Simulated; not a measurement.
RuN$_{2}$, first-principles data

RuN$_{2}$:
```
RuN2
1.0
    4.06210     0.00000     0.00000
    0.00000     4.85775     0.00000
    0.00000     0.00000     2.67297
Ru N
2 4
Direct
  0.00000   0.00000   0.00000
  0.50000   0.50000   0.50000
  0.37743   0.90751   0.50000
  0.62257   0.09249   0.50000
  0.87743   0.59249   0.00000
  0.12257   0.40751   0.00000
```

Space group Pnnm (No. 58); conventional cell a = 4.0621 Å, b = 4.8578 Å, c = 2.6730 Å, α = 90.00°, β = 90.00°, γ = 90.00°.

Method: DFT-PBEsol with PAW potentials. Geometry: relaxed at this level of theory. Other levels are named where they apply.

### Cell and energy

```json
{
  "volume_per_atom": "8.79 Å³",
  "density": "8.13 g/cm³",
  "Formation energy from the elements (no fitted shifts)": "0.18 eV/atom"
}
```

### Electronic structure

```json
{
  "electronic_character": "metallic (no gap)",
  "Density of states at the Fermi level": "0.35 states/eV per atom (mean over ±0.08 eV)",
  "Gap with spin–orbit coupling": "none (metallic)"
}
```

### Mechanics

```json
{
  "Bulk modulus (Birch–Murnaghan fit)": "322 GPa",
  "Pressure derivative B′": "5.1",
  "Elastic constants (relaxed ions, GPa)": "C11 = 680, C22 = 835, C33 = 500, C12 = 170, C13 = 249, C23 = 90.1, C44 = 101, C55 = 299, C66 = 127",
  "mechanical_stability": "stable (all eigenvalues of C positive)",
  "hill_bulk_and_shear_moduli": "331 and 185 GPa",
  "Young's modulus": "469 GPa",
  "Poisson's ratio": "0.26",
  "debye_temperature_from_the_elastic_constants": "766 K"
}
```

### Phonons

```json
{
  "highest_zone_centre_frequency": "125.9 meV",
  "zone_centre_stability": "no imaginary mode at Γ"
}
```

The first step of the workflow began from a Materials Project structure, measured or hypothetical; the Crystallography Open Database copy checked does not list it. Its standing as an ambient phase is unchecked. The cell was relaxed with PBEsol under the symmetry of its start. No spin polarisation was allowed. Its formation energy is positive at this level, so the cell may be metastable or incomplete. As this level gives no gap, shear constants depend on the k-mesh and smearing (Fermi–Dirac, 0.1 eV here). As this level gives no gap, phonon frequencies hold no LO–TO term and depend on the k-mesh and smearing (Fermi–Dirac, 0.1 eV here). On the denser mesh and wider smearing of the elastic run this cell carries a stress of 0.4 GPa. The references are the lowest solids computed at this level, not always the standard phases (solids in place of the gases). Spin–orbit coupling is left out wherever it is not named.

Potentials: the later of the program's two PAW sets.
